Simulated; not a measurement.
## O-17 NMR of the central transition in V2SiO7

Cell: a computed structure from the Materials Project (it need not be an observed phase).

```cif
data_V2SiO7
_symmetry_space_group_name_H-M 'Pa-3'
_symmetry_Int_Tables_number 205
_cell_length_a 8.3239
_cell_length_b 8.3239
_cell_length_c 8.3239
_cell_angle_alpha 90.000
_cell_angle_beta 90.000
_cell_angle_gamma 90.000
loop_
_atom_site_label
_atom_site_type_symbol
_atom_site_symmetry_multiplicity
_atom_site_Wyckoff_symbol
_atom_site_fract_x
_atom_site_fract_y
_atom_site_fract_z
V V 8 c 0.1235 0.8765 0.3765
Si Si 4 a 0.0000 0.0000 0.0000
O13 O 4 b 0.0000 0.0000 0.5000
O15 O 24 d 0.0616 0.6815 0.4048
```

One atom of each set is listed.

All values are calculated (DFT, r2SCAN, plane waves and PAW, scalar-relativistic, 500 eV cutoff, Γ-centred 3×3×3 k-points, Fermi–Dirac smearing 0.02 eV), not measured.

O-17 has I = 5/2 and Q = -25.58 mb (Pyykkö 2018); at 35.2 T its Larmor frequency is ν₀ = 203.3 MHz. Only the quadrupole interaction is simulated: positions count from each site's isotropic chemical shift, and J coupling is left out, as are shift anisotropy and dipolar coupling, which fast spinning averages.

Q: Give C_Q, η, the quadrupolar product P_Q = |C_Q|(1 + η²/3)^½, the second-order isotropic shift and the breadth of the pattern (fast magic-angle spinning) for each O site.

A: 

```csv
site,first shell,C_Q (MHz),η,P_Q (MHz),δ_QIS (ppm),breadth (kHz)
O13,"2 V at 1.78 Å, angle 180°",-3.11,0.00,3.11,-1.40,0.612
O15,"1 V at 1.72 Å, 1 Si at 1.78 Å, angle 161°",-3.99,0.43,4.11,-2.45,1.16
```

δ_QIS = −(ν_Q²/30ν₀²)[I(I+1) − 3/4](1 + η²/3) × 10⁶ ppm with ν_Q = 3|C_Q|/[2I(2I−1)]; it falls as 1/B₀² in ppm, and the breadth as 1/B₀ in kHz.

An axis of threefold or higher order runs through O13, so V_zz lies along it and η is zero. At O15 V_zz points along the line of its two bonds (within 6°).

At this cell the r2SCAN pressure is -8 GPa, so with r2SCAN the cell would shrink if it were relaxed. The entry's cell may itself be off. The largest force is 0.9 eV/Å, so the atoms aren't at the calculated equilibrium and relaxing them would move these values.

Hardware: 1 thread of Arm Neoverse V2 (aarch64; 8 cores open to the job, memory cap 2.5 GiB, no GPU), a shared host with a load of 0.9 a core. Wall time 1.7 min, CPU time 1.7 min, peak memory 2.1 GiB.
